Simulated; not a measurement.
Input:

Input:
```yaml
crystal:
  lattice:
    - [0.0, 2.1649577038, 2.1649577038]
    - [2.1649577038, 0.0, 2.1649577038]
    - [2.1649577038, 2.1649577038, 0.0]
  atoms:
    - { symbol: Zn, position: [0.5, 0.5, 0.5] }
    - { symbol: O, position: [0.0, 0.0, 0.0] }
kpoints:
  mp_grid: { grid: [11, 11, 11] }
hamiltonian:
  xc: pbe
  pseudopotentials: { kind: paw }
scf:
  occupations: { method: fixed }
phonons:
  method: dfpt
  response_accuracy: low
  eigenvectors: true
  rigid_motions: translations
  dielectric: true
  raman: true
```

Output (shortened):

```
Pseudopotential: Zn, paw, valence charge 12
Pseudopotential: O, paw, valence charge 6
Functional definition: PBE
Crystal: 2 atoms, lattice volume = 20.294 Å³
Basis set: ecut = 420 eV, 411 PW (Γ), exchange–correlation on 48×48×48 points (8 copies of the dense FFT grid, shifted against one another)
Bands: 13, of which v1, the nominal top of the filled ones, is band 9 counted from 1 (8 counted from 0)
Symmetry: 48 space group operations
k-points: 126 of 1331 (irreducible under 8 space group operations, time reversal used)
SCF iter   1: F=—  HF=-3886.540671 eV  |F-HF|=—  |Δ(HF+E_count)|=         —  Δρ=1.74e-3  dr2=2.76e-4  ethr=1.77e-3  ⟨swp⟩=4.7  Hψ=7995  notcnv=0  defer=227
preconditioner: auto → none
SCF iter   2: F=—  HF=-3886.541176 eV  |F-HF|=—  |Δ(HF+E_count)|=   5.05e-4  Δρ=4.50e-4  dr2=1.13e-5  ethr=1.53e-6  ⟨swp⟩=2.0  Hψ=4031  notcnv=0  defer=250
SCF iter   3: F=—  HF=-3886.541179 eV  |F-HF|=—  |Δ(HF+E_count)|=   3.23e-6  Δρ=3.00e-4  dr2=6.60e-6  ethr=6.27e-8  ⟨swp⟩=2.0  Hψ=2679  notcnv=0  defer=117
SCF iter   4: F=—  HF=-3886.541201 eV  |F-HF|=—  |Δ(HF+E_count)|=   2.25e-5  Δρ=2.01e-4  dr2=6.93e-6  ethr=3.67e-8  ⟨swp⟩=2.0  Hψ=2772  notcnv=0  defer=4
SCF iter   5: F=—  HF=-3886.541200 eV  |F-HF|=—  |Δ(HF+E_count)|=   1.30e-6  Δρ=4.35e-5  dr2=3.73e-7  ethr=3.67e-8  ⟨swp⟩=2.0  Hψ=2082  notcnv=0
SCF iter   6: F=—  HF=-3886.541200 eV  |F-HF|=—  |Δ(HF+E_count)|=   2.07e-7  Δρ=1.29e-5  dr2=2.29e-8  ethr=2.07e-9  ⟨swp⟩=1.7  Hψ=1887  notcnv=0
SCF iter   7: F=-3886.541200 eV  HF=-3886.541200 eV  |F-HF|=1.82e-12  |Δ(HF+E_count)|=   7.51e-9  Δρ=5.24e-7  dr2=2.00e-11  ethr=1.00e-12  ⟨swp⟩=5.2  Hψ=9546  notcnv=0
SCF 1 converged in 7 iterations: F = -3886.541200 eV  dr2 = 2.00e-11
NSCF: frozen V_eff on 5 k-points
DFPT response loops at Γ: preconditioner auto → none (the input reference at scf.mixing.eps_inf says where Resta's filter doesn't serve); β = 0.50 …
── the response to a field inside a basis, on 12×12×12 k-points: an SCF that follows is theirs, and a resumed run solves both again ──
Crystal: 2 atoms, lattice volume = 20.294 Å³
Bands: 10, of which v1, the nominal top of the filled ones, is band 9 counted from 1 (8 counted from 0)
k-points: 182
SCF iter   1: F=—  HF=-3886.546566 eV  |F-HF|=—  |Δ(HF+E_count)|=         —  Δρ=8.67e-4  dr2=3.18e-5  ethr=1.00e-1
preconditioner: auto → none
SCF iter   2: F=—  HF=-3886.546574 eV  |F-HF|=—  |Δ(HF+E_count)|=   7.81e-6  Δρ=6.40e-4  dr2=3.58e-5  ethr=1.77e-7
SCF iter   3: F=—  HF=-3886.546584 eV  |F-HF|=—  |Δ(HF+E_count)|=   1.03e-5  Δρ=3.15e-4  dr2=1.45e-5  ethr=1.77e-7
SCF iter   4: F=—  HF=-3886.546578 eV  |F-HF|=—  |Δ(HF+E_count)|=   6.18e-6  Δρ=5.62e-5  dr2=3.53e-7  ethr=8.06e-8
SCF iter   5: F=—  HF=-3886.546578 eV  |F-HF|=—  |Δ(HF+E_count)|=   3.92e-8  Δρ=1.96e-5  dr2=2.35e-8  ethr=1.96e-9
SCF iter   6: F=-3886.546578 eV  HF=-3886.546578 eV  |F-HF|=5.82e-11  |Δ(HF+E_count)|=   2.42e-8  Δρ=7.88e-7  dr2=3.33e-11  ethr=1.30e-10
SCF 1 converged in 6 iterations: F = -3886.546578 eV  dr2 = 3.33e-11
DFPT response loops at Γ: mixed as the last ones told, above
DFPT response loops at Γ: mixed as the last ones told, above
WARN: field response: ε∞ stands inside a basis, on 12×12×12 points …
SCF converged after 7 iterations
Free energy (F): -3886.541200 eV
Harris-Foulkes:  -3886.541200 eV  (|F-HF|=1.82e-12)
Internal energy: -3886.541200 eV  (E = F + TS)
E sigma→0 (E₀):  -3886.541200 eV
Fermi energy:    9.416616 eV
--- Per-component energies (eV) ---
  E_band       = 71.939744
  E_kinetic    = 305.610984
  E_local      = -1737.892346  (includes V_loc(G=0)·N_el)
  E_nonlocal   = 669.546090
  E_hartree    = 711.536615
  E_xc         = -209.700829
  E_vxc        = -144.663213  (∫ρ·V_xc dr)
  E_paw        = -1992.438142  (= ΣΔE_a)
  E_vpaw       = -443.737012  (= ΣTr[D̂ρ^β])
  E_aug_tail   = 0.002054  (compensation charges beyond the density's cutoff)
  E_ewald      = -1633.205625
  E_smearing   =  0.000000  (= −TS)
  E_closure    = 0.000000  (closes the sum)
  Σ components = -3886.541200   (vs F -3886.541200, Δ=0.00e0)
  [band-id]    e_kinetic+e_local+e_nonlocal+2·e_hartree+e_vxc+e_vpaw+e_augmentation_tail = 71.939787   (vs E_band 71.939744, Δ=4.24e-5)
--- Band table (eV; the first three rows and the last of 126) ---
  k-point 0: bands = ["-8.8194", "4.6061", "4.6061", "4.6061", "4.8033", "4.8033", "8.1969", "8.1969", "8.1969", "10.1901", "27.1554", "27.1554", "27.1554"]
  k-point 1: bands = ["-8.7339", "4.5513", "4.6018", "4.6018", "4.7317", "4.7317", "7.4485", "8.3158", "8.3158", "11.0188", "24.6175", "26.4943", "26.4943"]
  k-point 2: bands = ["-8.4947", "4.2911", "4.4124", "4.4124", "4.7460", "4.7460", "6.4443", "8.6074", "8.6074", "12.3450", "22.1755", "25.1032", "25.1032"]
  k-point 125: bands = ["-7.3640", "3.8292", "4.0227", "4.0896", "5.0796", "5.2052", "6.0632", "6.2445", "7.5635", "16.0785", "19.4149", "19.7653", "21.7216"]
--- Phonons (Γ-DFPT): 2 representative perturbations + reference, on 126 of 1331 k-points (Σ response iterations 6) ---
  ASR residual: 5.385e-5 → 0.000e0 eV/Å²; symmetrization residual: 5.383e-7 eV/Å²
  ASR residual per site (eV/Å²): 4.55e-6 5.38e-5
  Γ frequencies (cm⁻¹): 0.00 0.00 0.00 204.01 204.01 204.01
  ε∞ (high-frequency dielectric tensor):
        5.559169     0.000000     0.000000
        0.000000     5.559169     0.000000
        0.000000     0.000000     5.559169
  ε⁰ (static dielectric tensor: ions relaxed, cell fixed):
       32.546540     0.000000     0.000000
        0.000000    32.546540     0.000000
        0.000000     0.000000    32.546540
  ε⁰ − ε∞ (ionic part):
       26.987371     0.000000     0.000000
        0.000000    26.987371     0.000000
        0.000000     0.000000    26.987371
  softest optical mode at Γ: 204.01 cm⁻¹; the repairs (sum rule, projections) moved no ω² at Γ by more than (0.98 cm⁻¹)²
  Born effective charges Z* (e; rows j = field, columns β = displacement):
    site 0:
         2.44017    0.00000    0.00000
         0.00000    2.44017    0.00000
         0.00000    0.00000    2.44017
    site 1:
        -2.44017    0.00000    0.00000
         0.00000   -2.44017    0.00000
         0.00000    0.00000   -2.44017
  Z* charge neutrality: 1.326e-3 e pre-enforcement
  solved inside a basis spanned on kpoints, on 12×12×12 k-points transformed towards the longest dipole …
  Raman tensors (in the event stream and the table raman_tensors.tsv) …
  optical modes at Γ without the LO–TO term, one row a degenerate level:
      ω (cm⁻¹)  modes    IR ((D/Å)²/amu)  static Raman (Å⁴/amu)  depolarisation
        204.01      3            32.0625                 0.0000               —
  optical modes at Γ + LO–TO along q̂ = [1.0000, 0.0000, 0.0000]:
      ω (cm⁻¹)  modes    IR ((D/Å)²/amu)  static Raman (Å⁴/amu)  depolarisation
        204.01      2            21.3750                 0.0000               —
        493.62      1            10.6875                 0.0000               —
  optical modes at Γ + LO–TO along q̂ = [0.0000, 1.0000, 0.0000]:
      ω (cm⁻¹)  modes    IR ((D/Å)²/amu)  static Raman (Å⁴/amu)  depolarisation
        204.01      2            21.3750                 0.0000               —
        493.62      1            10.6875                 0.0000               —
  optical modes at Γ + LO–TO along q̂ = [0.0000, 0.0000, 1.0000]:
      ω (cm⁻¹)  modes    IR ((D/Å)²/amu)  static Raman (Å⁴/amu)  depolarisation
        204.01      2            21.3750                 0.0000               —
        493.62      1            10.6875                 0.0000               —
```

Cost: about 4 core-minutes (a rough figure) on shared cores.

Space group Fm-3m (rock salt). This is a known high-pressure phase of the composition, computed here at zero pressure and temperature. The cell was relaxed with PBE under the symmetry of its start; phonons on a q-mesh show no instability.

Potentials: the later of the program's two PAW sets.

The program is a plane-wave DFT code.
